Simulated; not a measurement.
CdNi₃N:
```cif
data_CdNNi3
_chemical_formula_sum 'Cd1 Ni3 N1'
_space_group_name_H-M_alt 'P 1'
_space_group_IT_number 1
_cell_length_a 3.85653
_cell_length_b 3.85653
_cell_length_c 3.85653
_cell_angle_alpha 90.000
_cell_angle_beta 90.000
_cell_angle_gamma 90.000
loop_
_space_group_symop_operation_xyz
  'x, y, z'
loop_
_atom_site_label
_atom_site_type_symbol
_atom_site_fract_x
_atom_site_fract_y
_atom_site_fract_z
_atom_site_occupancy
Cd1 Cd 0.00000 0.00000 0.00000 1
Ni1 Ni 0.50000 0.50000 0.00000 1
Ni2 Ni 0.00000 0.50000 0.50000 1
Ni3 Ni 0.50000 0.00000 0.50000 1
N1 N 0.50000 0.50000 0.50000 1
```

This is the PBE-relaxed structure.

All from PBE (plane waves, PAW), unless another level is named. Estimate the electronic character.

metallic (no gap).

And the formation energy from the elements (no fitted shifts)?

-0.052 eV/atom.

Predict the density of states at the Fermi level.

0.55 states/eV per atom (mean over ±0.08 eV).

Space group Pm-3m (anti-perovskite). The first step of the workflow began from a Materials Project structure, measured or hypothetical; the Crystallography Open Database files this formula in space group No. 221, but the cells were not matched. Its standing as an ambient phase is unchecked. Symmetry was held in the PBE relaxation; its stability against distortions is not shown here. The run is not spin-polarised. With an odd number of electrons in the cell and no spin polarisation, the count alone makes it a metal. The references are the lowest solids computed at this level, not always the standard phases (solids in place of the gases). Spin–orbit coupling is left out wherever it is not named.

Potentials: the earlier of the program's two PAW sets.
